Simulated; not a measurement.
## KTeF5: stable or not

The cell was found from a structure generator's guess, not taken from experiment.

Method: DFT PBE, scalar-relativistic, plane waves, PAW. Settings of the last relaxation (7-atom cell): 420 eV, 4×6×6 k points, Gaussian smearing of 0.02 eV, no spin polarisation.

```cif
data_structure
_symmetry_space_group_name_H-M 'Amm2'
_symmetry_Int_Tables_number 38
_cell_length_a 5.9473
_cell_length_b 6.3900
_cell_length_c 7.1967
_cell_angle_alpha 90.000
_cell_angle_beta 90.000
_cell_angle_gamma 90.000
_cell_volume 273.50
loop_
_atom_site_label
_atom_site_type_symbol
_atom_site_symmetry_multiplicity
_atom_site_Wyckoff_symbol
_atom_site_fract_x
_atom_site_fract_y
_atom_site_fract_z
_atom_site_occupancy
K1 K 2 a 0.00000 0.50000 0.05127 1
Te1 Te 2 b 0.50000 0.50000 0.40040 1
F1 F 2 b 0.50000 0.50000 0.13403 1
F2 F 8 f 0.25975 0.78534 0.85192 1
```

The zero of energy is the elements' standard structures at the same level (F₂ as a molecule); no fitted shifts are applied.

Problem. These tests were run: energy against the elements; phonons on a 1×2×2 q mesh. What do they show?

Solution.

| test | result |
| --- | --- |
| energy against the elements | −2.400 eV/atom |
| phonons on a 1×2×2 q mesh | imaginary modes down to 14i cm⁻¹ |

It fails one test: phonons on a 1×2×2 q mesh. So it isn't even a local minimum.

Spin–orbit coupling, which can matter for Te, is left out. The reference form of Te is held partly by dispersion forces, which this level lacks. The run for the phonons used a 4×6×6 k mesh.

Wall time of the runs, where recorded: PBE single point (7 atoms), 2.5 s; PBE cell relaxation (2 runs, 7 atoms), 17 to 42 s each; PBE phonon run, 7.9 min. They ran on one thread of AMD EPYC 9R45 (Zen 5). Launch command: `dft run input.yaml --threads 1 --pin off --max-ram 2048MiB --backend cpu --events-out ev --progress --plain --runs-dir out`. The times give a sense of scale, and aren't a controlled comparison. The hosts were shared, so the times are rough. The program was a development build.
